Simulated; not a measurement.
**How the vibrations of FeB₂ change with volume**

The calculation used DFT PBEsol, scalar-relativistic, plane waves, PAW. Plane waves to 420 eV; Γ-centred k mesh 18×18×16; Gaussian smearing of 0.20 eV. Collinear spin, site moments 0.6, 0.0, 0.0 μB. Phonons by linear response, acoustic sum rule imposed.

The cell, relaxed at this level:
```xyz
3
Lattice="3.0256 0.0000 0.0000 -1.5128 2.6203 0.0000 0.0000 0.0000 2.6639" Properties=species:S:1:pos:R:3 pbc="T T T"
Fe    0.0000    0.0000    0.0000
B     0.0000    1.7468    1.3319
B     1.5128    0.8734    1.3319
```

In a metal, frequencies depend on the k mesh and the smearing, soft modes most.

Cells at 0.98 and 1.02 times the equilibrium volume were relaxed in shape and atoms as far as symmetry leaves them free; γ = −d ln ν / d ln V, modes matched by rank.

(1) Give the optical frequencies at Γ (cm⁻¹) at the three volumes and the mode Grüneisen parameters.

(2) What pressures hold the two strained cells, and what bulk modulus follows?

Results:

(1)
```csv
0.98 V,V,1.02 V,γ,degeneracy
319,302,286,2.75,1
396,378,359,2.44,2
536,528,519,0.78,1
824,806,788,1.12,2
```

(2) 6.08 GPa at 0.98 V and -5.45 GPa at 1.02 V, so B = −dP/d ln V ≈ 288 GPa.

Wall-clock times, where recorded: PBEsol fixed-volume relaxation (2 runs, 3 atoms), 1.8 min each; PBEsol cell relaxation (3 atoms), 2.2 min; PBEsol phonon run (3 runs), 3.7 to 4.4 min each. They ran on one thread of Arm Neoverse V2. Each time covers all that its run computed. The hosts were shared, and the program was a development build.
